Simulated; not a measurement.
ZrSe₂ (CdI2 type)

```xyz
3
Lattice="3.7351 0.0000 0.0000 -1.8675 3.2347 0.0000 0.0000 0.0000 6.0315" Properties=species:S:1:pos:R:3 pbc="T T T"
Zr     0.0000     0.0000     0.0000
Se     0.0000     2.1565     1.5988
Se     1.8675     1.0782     4.4328
```

Scan: atom 3 (Se, nearest neighbour Zr at 2.684 Å; its periodic images, 3.7 Å or more away, move with it) is displaced along Cartesian z, direction (0.000, 0.000, 1.000) in Cartesian axes, by s. The other atoms stay.

The numbers are results of PBE-D3(BJ) (plane waves to 420 eV, PAW, scalar-relativistic), not measurements. k mesh 12×12×6 (Γ-centred), Fermi-Dirac smearing 0.05 eV. The energy includes the smearing's −TS. With partly filled bands, energies and forces of such displacements shift with the k mesh and the smearing. At this level the bands of ZrSe2 touch or barely overlap; measurements give the solid a gap. ZrSe2 is run without spin polarisation. ZrSe2 was relaxed with its symmetry unable to fall. ΔE is measured from the undisplaced structure. The last digit holds for this mesh only.

```tsv
s (Å)	ΔE (meV/cell)
-0.810	2151.8
-0.648	1483.8
-0.486	895.8
-0.324	423.8
-0.162	111.5
0.000	0.0
0.162	119.2
0.324	488.5
0.486	1117.2
0.648	1998.4
0.810	3099.9
```

**Question.** What force constant k = d²E/ds² at s = 0 does the table give?

**Answer.** 8.8 eV/Å². It is the second difference of the nearest points, corrected with the next pair.

**Question.** With k = 8.83 eV/Å² from the forces, is the well harmonic out to s = 0.810 Å?

**Answer.** ½ks² = 2896 meV/cell against the computed 3100 meV/cell, so the well is stiffer than harmonic there.

(For displaced atoms, the force is minus the slope of the energy, and its curvature is a force constant, which sets phonon frequencies.)
